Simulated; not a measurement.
VAs4Si2:
```yaml
crystal:
  lattice:
    - [3.64245, 0.00000, 0.00000]
    - [-1.82123, 3.15446, 0.00000]
    - [0.00000, 0.00000, 46.00000]
  atoms:
    - { symbol: As, position: [0.33333, 0.66667, 0.39341] }
    - { symbol: Si, position: [0.66667, 0.33333, 0.41748] }
    - { symbol: As, position: [0.66667, 0.33333, 0.46878] }
    - { symbol: V, position: [0.00000, 0.00000, 0.50000] }
    - { symbol: As, position: [0.66667, 0.33333, 0.53122] }
    - { symbol: Si, position: [0.66667, 0.33333, 0.58252] }
    - { symbol: As, position: [0.33333, 0.66667, 0.60659] }
```
The run is spin-polarised; directions of the spins, atom by atom: 0 0 0 ↑ 0 0 0.
Free-standing layer in the xy plane with vacuum along z and no interaction between images.

Relaxed with PBE.

### Question
All from PBE (plane waves, PAW), unless another level is named. Give the ionisation potential (Kohn–Sham).

### Answer
4.98 eV.

### Question
Give the band gap.

### Answer
0.20 eV (direct).

### Question
What about the hole effective mass, in the valley at K?

### Answer
0.45 mₑ.

Space group P-6m2 (MA2Z4 (prismatic core, outer Z over the empty site)-type). The layer was typed in or built on a layer type; whether it exists free-standing was not checked. The PBE relaxation kept the symmetry of its start; its stability against distortions is not shown here. Magnetic state: ferromagnetic, chosen from 2 collinear starts compared on coarse meshes (ties went to the first, and starts can fall back to one state), not a proven ground state. Spin–orbit coupling is left out wherever it is not named.

Potentials: the later of the program's two PAW sets.
